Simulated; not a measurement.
A relaxation computed with an electronic-structure code, from input to last step.

```yaml
crystal:
  lattice:
    - [7.4599590322, 0.0, 0.0]
    - [0.0, 3.8143647513, 0.0]
    - [0.0, 0.0, 9.8237961851]
  atoms:
    - { symbol: Zr, position: [0.258179913, 0.0, 0.7680140749] }
    - { symbol: Zr, position: [0.741820087, 0.0, 0.7680140749] }
    - { symbol: Zr, position: [0.0, 0.5, 0.1963239433] }
    - { symbol: Zr, position: [0.5, 0.5, 0.1936362853] }
    - { symbol: Si, position: [0.2635346795, 0.5, -0.0162239317] }
    - { symbol: Si, position: [0.7364653205, 0.5, -0.0162239317] }
    - { symbol: Te, position: [0.2518925463, 0.0, 0.3304484081] }
    - { symbol: Te, position: [0.7481074537, 0.0, 0.3304484081] }
    - { symbol: Te, position: [0.0, 0.5, 0.6018918625] }
    - { symbol: Te, position: [0.5, 0.5, 0.62682991] }
    - { symbol: As, position: [0.0, 0.0, -0.0040232028] }
    - { symbol: As, position: [0.5, 0.0, -0.0185326948] }
    - { symbol: Cu, position: [0.0, 0.5, 0.8495705318] }
basis:
  ecutwfc: 420
kpoints:
  mp_grid: { grid: [4, 8, 4] }
hamiltonian:
  xc: pbe
  dispersion: d3bj
scf:
  occupations: { method: gaussian, width: 0.1 }
output:
  forces: true
  stress: true
  eigenvalues: true
relax:
  adjacent_minimum: "off"
  f_tol: 0.025
  max_steps: 70
  cell: { stress_tol: 0.12 }
```

```bash
dft run input.yaml --threads 2 --pin off --max-ram 5120MiB --backend cpu --events-out ev --progress --plain --runs-dir out
```

These are results of DFT PBE+D3(BJ), scalar-relativistic, plane waves, PAW, not measurements.

Of 5 frames 4 are shown, positions in Å and forces in eV/Å; the SCF threshold varies from step to step. Steps run on the plane waves of an earlier cell, with a Pulay correction in the pressure. The basis is chosen afresh for the last frame, the zero of the energies, and at times for earlier ones too; energy and pressure step there, also at an unchanged geometry.

```xyz
13
Lattice="7.4600 0.0000 0.0000 0.0000 3.8144 0.0000 0.0000 0.0000 9.8238" Properties=species:S:1:pos:R:3:forces:R:3 pbc="T T T" step=1 free_energy_over_end_meV_per_atom=0.31 pressure_GPa=0.02
Zr    1.9260    0.0000    7.5448    0.0306    0.0000   -0.0591
Zr    5.5339    0.0000    7.5448   -0.0306    0.0000   -0.0591
Zr    0.0000    1.9072    1.9286    0.0000    0.0000    0.1004
Zr    3.7300    1.9072    1.9022    0.0000    0.0000    0.0568
Si    1.9660    1.9072   -0.1594   -0.0069    0.0000    0.0572
Si    5.4940    1.9072   -0.1594    0.0069    0.0000    0.0572
Te    1.8791    0.0000    3.2463   -0.0015    0.0000   -0.0057
Te    5.5809    0.0000    3.2463    0.0015    0.0000   -0.0057
Te    0.0000    1.9072    5.9129    0.0000    0.0000   -0.0163
Te    3.7300    1.9072    6.1578    0.0000    0.0000    0.0125
As    0.0000    0.0000   -0.0395    0.0000    0.0000   -0.0624
As    3.7300    0.0000   -0.1821    0.0000    0.0000   -0.0645
Cu    0.0000    1.9072    8.3460    0.0000    0.0000   -0.0115
13
Lattice="7.4845 0.0000 0.0000 0.0000 3.7955 0.0000 0.0000 0.0000 9.7795" Properties=species:S:1:pos:R:3:forces:R:3 pbc="T T T" step=2 free_energy_over_end_meV_per_atom=0.27 pressure_GPa=-0.11
Zr    1.9373    0.0000    7.4808   -0.0164    0.0000    0.0641
Zr    5.5472    0.0000    7.4808    0.0164    0.0000    0.0641
Zr    0.0000    1.8978    1.9617    0.0000    0.0000   -0.1115
Zr    3.7422    1.8978    1.9112    0.0000    0.0000   -0.0872
Si    1.9652    1.8978   -0.1500    0.0124    0.0000    0.0180
Si    5.5193    1.8978   -0.1500   -0.0124    0.0000    0.0180
Te    1.8911    0.0000    3.2603   -0.0009    0.0000   -0.0372
Te    5.5933    0.0000    3.2603    0.0009    0.0000   -0.0372
Te    0.0000    1.8978    5.8685    0.0000    0.0000   -0.0224
Te    3.7422    1.8978    6.0942    0.0000    0.0000    0.0515
As    0.0000    0.0000   -0.0341    0.0000    0.0000    0.0347
As    3.7422    0.0000   -0.2004    0.0000    0.0000    0.0639
Cu    0.0000    1.8978    8.3019    0.0000    0.0000   -0.0188
13
Lattice="7.4828 0.0000 0.0000 0.0000 3.8026 0.0000 0.0000 0.0000 9.7897" Properties=species:S:1:pos:R:3:forces:R:3 pbc="T T T" step=3 free_energy_over_end_meV_per_atom=0.02 pressure_GPa=0.03
Zr    1.9343    0.0000    7.5037   -0.0171    0.0000    0.0190
Zr    5.5485    0.0000    7.5037    0.0171    0.0000    0.0190
Zr    0.0000    1.9013    1.9459    0.0000    0.0000   -0.0389
Zr    3.7414    1.9013    1.9054    0.0000    0.0000   -0.0393
Si    1.9662    1.9013   -0.1508    0.0027    0.0000    0.0116
Si    5.5165    1.9013   -0.1508   -0.0027    0.0000    0.0116
Te    1.8881    0.0000    3.2425    0.0063    0.0000    0.0359
Te    5.5946    0.0000    3.2425   -0.0063    0.0000    0.0359
Te    0.0000    1.9013    5.8766    0.0000    0.0000    0.0111
Te    3.7414    1.9013    6.1308    0.0000    0.0000   -0.0456
As    0.0000    0.0000   -0.0372    0.0000    0.0000   -0.0053
As    3.7414    0.0000   -0.1915    0.0000    0.0000    0.0123
Cu    0.0000    1.9013    8.3115    0.0000    0.0000   -0.0274
13
Lattice="7.4806 0.0000 0.0000 0.0000 3.8036 0.0000 0.0000 0.0000 9.7872" Properties=species:S:1:pos:R:3:forces:R:3 pbc="T T T" step=5 free_energy_over_end_meV_per_atom=0.00 pressure_GPa=0.00
Zr    1.9334    0.0000    7.5022    0.0009    0.0000    0.0011
Zr    5.5472    0.0000    7.5022   -0.0009    0.0000    0.0011
Zr    0.0000    1.9018    1.9435    0.0000    0.0000   -0.0001
Zr    3.7403    1.9018    1.9046    0.0000    0.0000   -0.0035
Si    1.9660    1.9018   -0.1510    0.0017    0.0000    0.0085
Si    5.5146    1.9018   -0.1510   -0.0017    0.0000    0.0085
Te    1.8880    0.0000    3.2466   -0.0029    0.0000    0.0011
Te    5.5925    0.0000    3.2466    0.0029    0.0000    0.0011
Te    0.0000    1.9018    5.8748    0.0000    0.0000    0.0050
Te    3.7403    1.9018    6.1219    0.0000    0.0000    0.0003
As    0.0000    0.0000   -0.0382    0.0000    0.0000   -0.0042
As    3.7403    0.0000   -0.1898    0.0000    0.0000   -0.0040
Cu    0.0000    1.9018    8.3084    0.0000    0.0000   -0.0146
```

The run took 3.3 min on 2 threads of Intel(R) Xeon(R) 6975P-C (Granite Rapids), with other jobs on the host, peak memory 1.4 GiB.